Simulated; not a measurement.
SiOs:
```
SiOs
1.0
    2.93610     0.00000     0.00000
    0.00000     2.93610     0.00000
    0.00000     0.00000     2.93610
Si Os
1 1
Direct
  0.50000   0.50000   0.50000
  0.00000   0.00000   0.00000
```

Relaxed with r²SCAN. Special points in fractions of this cell's reciprocal vectors: Γ (0.000, 0.000, 0.000); X (0.000, 0.500, 0.000); M (0.500, 0.500, 0.000); R (0.500, 0.500, 0.500).

**Question.** List the band energies nearest the Fermi level at these points for DFT-r²SCAN with spin–orbit coupling with PAW potentials.

**Answer.** In eV from the Fermi level; about four levels below and three above (degenerate sets whole), none deeper than 8.9 eV; points with the same levels are listed once.

```csv
k,below,above
Γ,-0.80 -0.80 -0.80 -0.80 -0.11 -0.11,1.82 1.82 2.63 2.63 2.63 2.63
X,-3.52 -3.52 -0.08 -0.08,1.95 1.95 5.21 5.21
M,-2.83 -2.83 -2.51 -2.51,1.67 1.67 4.10 4.10
R,-7.89 -7.89 -3.40 -3.40,0.93 0.93 1.82 1.82 1.82 1.82
```

Space group Pm-3m (CsCl type). The workflow started from a Materials Project entry (that database holds measured and hypothetical structures alike); the Crystallography Open Database copy checked does not list it. COD files the formula under space group No. 198, so this cell is another polymorph or a model. Its standing as an ambient phase is unchecked. Symmetry was held in the r²SCAN relaxation; whether a distortion lowers the energy is not shown. The run is not spin-polarised.

Potentials: the earlier of the program's two PAW sets.
